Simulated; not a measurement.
Problem. SrClF in space group P4/nmm (No. 129; Sr on 2c, F on 2a, Cl on 2c) is relaxed with PBE in a plane-wave PAW code. What lattice parameters of the conventional cell result?

Solution. a = 4.166 Å, c = 7.055 Å.

Problem. Give the free coordinates with the occupied sites.

Solution. In one choice of origin and axes:

| atom | site | symmetry | x | y | z |
|---|---|---|---|---|---|
| Sr | 2c | 4mm | 0.5000 | 0.0000 | 0.2002 |
| F | 2a | -4m2 | 0.0000 | 0.0000 | 0.0000 |
| Cl | 2c | 4mm | 0.0000 | 0.5000 | 0.3562 |

Problem. Is it a metal or does it have a gap at this level?

Solution. A gap of 5.95 eV, direct.

The workflow started from an entry of the Crystallography Open Database (COD). Its standing as an ambient phase is unchecked. The cell was relaxed with PBE under the symmetry of its start; its stability against distortions is not shown here. Scalar-relativistic: spin–orbit coupling is off unless named, which matters more the heavier the elements.

Potentials: the later of the program's two PAW sets.
